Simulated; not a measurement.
Cs2SnI6:
```cif
data_Cs2I6Sn
_chemical_formula_sum 'I6 Cs2 Sn1'
_space_group_name_H-M_alt 'P 1'
_space_group_IT_number 1
_cell_length_a 8.37138
_cell_length_b 8.37138
_cell_length_c 8.37138
_cell_angle_alpha 60.000
_cell_angle_beta 60.000
_cell_angle_gamma 60.000
loop_
_space_group_symop_operation_xyz
  'x, y, z'
loop_
_atom_site_label
_atom_site_type_symbol
_atom_site_fract_x
_atom_site_fract_y
_atom_site_fract_z
_atom_site_occupancy
I1 I 0.75634 0.24366 0.24366 1
I2 I 0.24366 0.75634 0.24366 1
I3 I 0.24366 0.75634 0.75634 1
I4 I 0.75634 0.24366 0.75634 1
I5 I 0.24366 0.24366 0.75634 1
I6 I 0.75634 0.75634 0.24366 1
Cs1 Cs 0.25000 0.25000 0.25000 1
Cs2 Cs 0.75000 0.75000 0.75000 1
Sn1 Sn 0.00000 0.00000 0.00000 1
```

Relaxed with r²SCAN.

Which orbitals make up the states near the band edges in plane-wave PAW r²SCAN?

Top 1 eV of the valence band: I 5p 98 %. Bottom 1 eV of the conduction band: I 5p 65 %, Sn 5s 31 %. Projections are on Löwdin-orthogonalised atomic valence shells; empty p or d shells of many metals are not among them.

Tabulate the density of states.

States/eV per cell of 9 atoms, in 0.25 eV bins, energy from the valence-band maximum.

| E (eV) | total | I 5p | Cs 5p | Sn 5p |
|---|---|---|---|---|
| -7.85 | 0.00 | 0.00 | 0.00 | 0.00 |
| -7.60 | 4.66 | 0.09 | 4.56 | 0.00 |
| -7.35 | 43.34 | 0.41 | 42.74 | 0.01 |
| -7.10 | 0.00 | 0.00 | 0.00 | 0.00 |
| -6.85 | 0.06 | 0.02 | 0.00 | 0.00 |
| -6.60 | 7.90 | 2.44 | 0.08 | 0.00 |
| -6.35 | 0.04 | 0.01 | 0.00 | 0.00 |
| -6.10 | 0.00 | 0.00 | 0.00 | 0.00 |
| -5.85 | 0.00 | 0.00 | 0.00 | 0.00 |
| -5.60 | 0.00 | 0.00 | 0.00 | 0.00 |
| -5.35 | 0.00 | 0.00 | 0.00 | 0.00 |
| -5.10 | 0.00 | 0.00 | 0.00 | 0.00 |
| -4.85 | 0.00 | 0.00 | 0.00 | 0.00 |
| -4.60 | 0.00 | 0.00 | 0.00 | 0.00 |
| -4.35 | 0.00 | 0.00 | 0.00 | 0.00 |
| -4.10 | 0.00 | 0.00 | 0.00 | 0.00 |
| -3.85 | 0.00 | 0.00 | 0.00 | 0.00 |
| -3.60 | 0.00 | 0.00 | 0.00 | 0.00 |
| -3.35 | 5.18 | 3.84 | 0.01 | 1.17 |
| -3.10 | 8.44 | 6.06 | 0.03 | 2.03 |
| -2.85 | 10.38 | 7.13 | 0.03 | 2.72 |
| -2.60 | 0.00 | 0.00 | 0.00 | 0.00 |
| -2.35 | 0.00 | 0.00 | 0.00 | 0.00 |
| -2.10 | 5.26 | 4.71 | 0.03 | 0.00 |
| -1.85 | 11.57 | 10.81 | 0.12 | 0.01 |
| -1.60 | 7.48 | 7.22 | 0.07 | 0.02 |
| -1.35 | 12.99 | 12.52 | 0.06 | 0.05 |
| -1.10 | 18.70 | 18.16 | 0.05 | 0.07 |
| -0.85 | 12.89 | 12.60 | 0.02 | 0.07 |
| -0.60 | 23.53 | 23.11 | 0.05 | 0.10 |
| -0.35 | 12.86 | 12.71 | 0.02 | 0.03 |
| -0.10 | 6.71 | 6.67 | 0.00 | 0.01 |
| 0.15 | 0.00 | 0.00 | 0.00 | 0.00 |
| 0.40 | 0.00 | 0.00 | 0.00 | 0.00 |
| 0.65 | 0.18 | 0.11 | 0.00 | 0.00 |
| 0.90 | 0.60 | 0.39 | 0.00 | 0.01 |
| 1.15 | 1.40 | 0.91 | 0.00 | 0.01 |
| 1.40 | 3.69 | 2.42 | 0.00 | 0.02 |
| 1.65 | 2.12 | 1.41 | 0.00 | 0.00 |
| 1.90 | 0.00 | 0.00 | 0.00 | 0.00 |
| 2.15 | 0.00 | 0.00 | 0.00 | 0.00 |
| 2.40 | 0.00 | 0.00 | 0.00 | 0.00 |
| 2.65 | 0.00 | 0.00 | 0.00 | 0.00 |
| 2.90 | 0.00 | 0.00 | 0.00 | 0.00 |
| 3.15 | 0.00 | 0.00 | 0.00 | 0.00 |
| 3.40 | 0.00 | 0.00 | 0.00 | 0.00 |
| 3.65 | 0.00 | 0.00 | 0.00 | 0.00 |
| 3.90 | 0.01 | 0.00 | 0.00 | 0.01 |
| 4.15 | 1.04 | 0.24 | 0.00 | 0.59 |
| 4.40 | 3.64 | 0.89 | 0.00 | 2.03 |
| 4.65 | 3.28 | 0.84 | 0.00 | 1.79 |
| 4.90 | 3.34 | 0.87 | 0.00 | 1.75 |
| 5.15 | 8.34 | 2.17 | 0.00 | 4.07 |

Space group Fm-3m. The cell was relaxed with r²SCAN under the symmetry of its start; of distortions, only those at the zone centre were tested. Spin–orbit coupling is left out wherever it is not named.

Potentials: the later of the program's two PAW sets.
